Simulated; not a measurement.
Relaxed candidate structures of WSe2:

A. Fm-3m (No. 225), cF12, AFLOW prototype AB2_cF12_225_a_c (C1, as in CaF2); a = b = c = 6.1679 Å, α = β = γ = 90.00°; W 4a (0.000, 0.000, 0.000); Se 8c (0.250, 0.250, 0.250); ferromagnetic

B. P4₂/mnm (No. 136), tP6, rutile type; a = 6.151 Å, b = 6.151 Å, c = 3.311 Å, α = 90.00°, β = 90.00°, γ = 90.00°; Se 4f (0.215, 0.215, 0.000); W 2b (0.000, 0.000, 0.500); non-magnetic

C. P-62m (No. 189), hP9; a = 7.338 Å, b = 7.338 Å, c = 3.248 Å, α = 90.00°, β = 90.00°, γ = 120.00°; Se 3f (0.278, 0.278, 0.000); Se 3g (0.610, 0.610, 0.500); W 1b (0.000, 0.000, 0.500); W 2c (0.333, 0.667, 0.000); non-magnetic

D. Pa-3 (No. 205), cP12; a = 6.171 Å, b = 6.171 Å, c = 6.171 Å, α = 90.00°, β = 90.00°, γ = 90.00°; W 4a (0.000, 0.000, 0.000); Se 8c (0.361, 0.361, 0.361); ferromagnetic

E. Pnnm (No. 58), oP6, AFLOW prototype AB2_oP6_58_a_g (as in Fe2C); a = 5.5645 Å, b = 6.2956 Å, c = 3.2423 Å, α = β = γ = 90.00°; Se 4g (0.305, 0.356, 0.000); W 2d (0.500, 0.000, 0.000); non-magnetic

F. Fddd, origin choice 1 (No. 70), oF24, AFLOW prototype A2B_oF24_70_e_a (C54, as in TiSi2); a = 4.7935 Å, b = 8.1715 Å, c = 10.3561 Å, α = 90.00°, β = 90.00°, γ = 90.00°; Se 16f (0.000, 0.326, 0.000); W 8a (0.000, 0.000, 0.000); non-magnetic

Rank these by energy per atom (lowest first), as PBEsol (plane waves to 420 eV, PAW, scalar-relativistic) gives it.

E (reference), B (+0.12 eV/atom), D (+0.27 eV/atom), A (+0.38 eV/atom), C (+0.41 eV/atom), F (+0.76 eV/atom)

The lowest structure calculated, P6₃/mmc, hP6, AFLOW prototype AB2_hP6_194_c_f (C7, as in MoS2), non-magnetic, is not among these; it lies 0.38 eV/atom below the lowest of them. Probably no minimum, since a slightly shaken restart fell lower: P4₂/mnm, tP6, rutile type, non-magnetic (by 0.12 eV/atom, to Pnnm).  2 generated cells of layers, chains or molecules, poorly bound without dispersion, are left out. Each run could gain symmetry but not lose that of its start, so entries can be saddle points. All of these are generated cells (placed on structure types, drawn at random, substituted or restacked) that were not matched to a known phase here. Each structure is listed in the lowest spin state found for it. Energies are at zero temperature and pressure, without zero-point motion. Spin states reached: ferromagnetic, non-magnetic; non-magnetic ones ran without spin or lost their moments; spin orders were not searched systematically.
